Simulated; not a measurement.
Stress against strain in TaRu

```
CELL_PARAMETERS angstrom
3.05300 0.00000 0.00000
0.00000 3.05300 0.00000
0.00000 0.00000 3.38900
ATOMIC_POSITIONS crystal
Ta 0.50000 0.50000 0.50000
Ru 0.00000 0.00000 0.00000
```

Atoms are numbered in the order listed.

The geometry is COD entry 1523017, unchecked; take it as a test cell.

Spin polarisation is left out, and whether a magnetic state lies lower isn't shown here.

No spin–orbit coupling, which matters for the heavy atoms here.

These are results of DFT, LDA, all-electron LAPW, scalar-relativistic, not measurements.

Sampling and basis: a Γ-centred 11×11×10 k mesh, Fermi–Dirac smearing of 0.05 eV, basis error target 0.5 meV/atom, no spin polarisation.

The strain is applied along the Cartesian axes of the cell as listed (the other components stay zero). Fractional coordinates are held (clamped ions).

σ is the change of stress from the unstrained cell, whose pressure is -10.31 GPa (positive in compression); in σ tension is positive, so slopes are stress–strain coefficients at that pressure. In a metal the k mesh adds noise.

Only quantities that a quadratic follows smoothly over the whole series are listed; rougher ones are left out.

```tsv
εzz	σzz (GPa)	σxx (GPa)
-0.0200	-6.19	-4.17
0.0000	0.00	0.00
0.0100	2.86	1.98
0.0200	5.77	3.82
```

(1) Fit the series and read off the stiffness at zero strain.

(2) One run, at εzz = -0.0100, is withheld. Predict its row.

Results:

(1) Least-squares fits y = p0 + p1 x + p2 x² to the rows give σzz (GPa): p1 = 298, p2 = -450; σxx (GPa): p1 = 200, p2 = -460. So C33 = 298 GPa and C13 = 200 GPa, for these axes.

(2) The fits give -3.06, -2.03; the run gave -2.95, -2.06.

Run times: 5 timed runs behind this (inputs of 2 atoms) took 56 to 83 s of wall time each (median 67 s), on one thread of Arm Neoverse V2 or Intel Xeon Platinum 8488C (Sapphire Rapids). Launch command: `dft run input.yaml --threads 1 --pin off --max-ram 3072MiB --backend cpu --events-out ev --progress --plain --runs-dir out`. The hosts were shared, so the times are rough. The program was a development build.
